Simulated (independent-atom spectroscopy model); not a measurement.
# X-ray reflectivity of PbS / NbN / GaN / Ir / Al₂O₃

Simulated: specular X-ray reflectivity by Parratt recursion with Névot-Croce roughness and Henke factors; no beam divergence or background; θ is the grazing angle of incidence, not 2θ. Photon energy 8047.8 eV; layers from the top.

| layer | density (g/cm³) | thickness (nm) | roughness of its top (nm) |
| --- | --- | --- | --- |
| PbS | 7.57 | 14 | 0.37 |
| NbN | 8.29 | 23.9 | 0.15 |
| GaN | 5.4 | 52.9 | 0.35 |
| Ir | 19.24 | 2.14 | 0.18 |
| Al₂O₃ | 3.95 | substrate | 0.36 |

(θ (°), log₁₀ R): (0.060, -0.01), (0.070, -0.02), (0.080, -0.02), (0.090, -0.02), (0.100, -0.03), (0.110, -0.03), (0.120, -0.03), (0.130, -0.03), (0.140, -0.04), (0.150, -0.04), (0.160, -0.04), (0.170, -0.05), (0.180, -0.05), (0.190, -0.06), (0.200, -0.06), (0.210, -0.06), (0.220, -0.07), (0.230, -0.07), (0.240, -0.08), (0.250, -0.09), (0.260, -0.09), (0.270, -0.10), (0.280, -0.11), (0.290, -0.12), (0.300, -0.13), (0.310, -0.15), (0.320, -0.16), (0.330, -0.19), (0.340, -0.22), (0.350, -0.27), (0.360, -0.34), (0.370, -0.46), (0.380, -0.68), (0.390, -1.24), (0.400, -1.52), (0.410, -0.99), (0.420, -0.99), (0.430, -0.79), (0.440, -1.26), (0.450, -1.27)

The reflectivity stays below one half from 0.36° on. Away from its ends the grid shows 1 minimum deeper than 0.02 in log₁₀ R, and log₁₀ R is -1.3 at 0.45°.
